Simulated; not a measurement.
Mo in space group P6/mmm (No. 191; Mo on 1a, Mo on 2d) at seven volumes, DFT-PBEsol with PAW potentials, shape and atoms relaxed at each. One row is withheld.

| V (Å³/atom) | P (GPa) |
|---|---|
| 14.223 | 29.24 |
| 14.691 | 17.93 |
| 15.160 | 8.27 |
| 15.629 | 0.00 |
| 16.098 | -7.11 |
| 16.567 | -13.21 |
| 17.036 | ? |

Q: Fit the shown pressures and predict the withheld one.

A: Third-order Birch–Murnaghan: P = (3/2)B₀(x^(7/2) − x^(5/2))[1 + (3/4)(B′ − 4)(x − 1)] with x = (V₀/V)^(2/3). Least squares on the six rows gives V₀ = 15.628 Å³/atom, B₀ = 255.3 GPa, B′ = 4.13. At V = 17.036, x = 0.9441 and P = -18.43 GPa. The run itself gave -18.41 GPa.

The start of the workflow was typed in or built on a structure type; neither database checked (COD, Materials Project) lists it. It is not the phase usual at ambient conditions (space group No. 229). The PBEsol relaxation kept the symmetry of its start. At this level the phase is dynamically unstable (imaginary phonons). No spin polarisation was allowed.

Potentials: the earlier of the program's two PAW sets. The files were generated under PBE; for other functionals the program regenerates the frozen cores, and for LDA and PBEsol the local potential too.
